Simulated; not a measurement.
HfMo$_{2}$C$_{2}$O$_{2}$:
```xyz
7
Lattice="3.0132 0.0000 0.0000 -1.5066 2.6095 0.0000 0.0000 0.0000 42.0000" Properties=species:S:1:pos:R:3 pbc="T T F"
O      1.5066     0.8698    17.1223
Mo     0.0000     1.7397    18.3016
C      1.5066     0.8698    19.5725
Hf     0.0000     0.0000    21.0000
C      0.0000     1.7397    22.4275
Mo     1.5066     0.8698    23.6984
O      0.0000     1.7397    24.8777
```
The layer is periodic in x and y and isolated along z.

Relaxed with PBE.

Task: All from plane-wave PAW PBE, unless another level is named. Give the electronic character.

Result: no gap, with almost no states at the Fermi level.

Task: What about the gap with spin–orbit coupling?

Result: about 0.16 eV on the mesh and path.

Task: Next, the work function?

Result: 6.44 eV.

Space group P-3m1 (ordered double-metal MXene-type). The layer was typed in or built on a layer type; whether it exists free-standing was not checked. The PBE relaxation kept the symmetry of its start; its stability against distortions is not shown here. No spin polarisation was allowed. No Hubbard U is applied. A small band overlap can be real or an error of a semilocal functional. Spin–orbit coupling is left out wherever it is not named.

Potentials: the later of the program's two PAW sets.
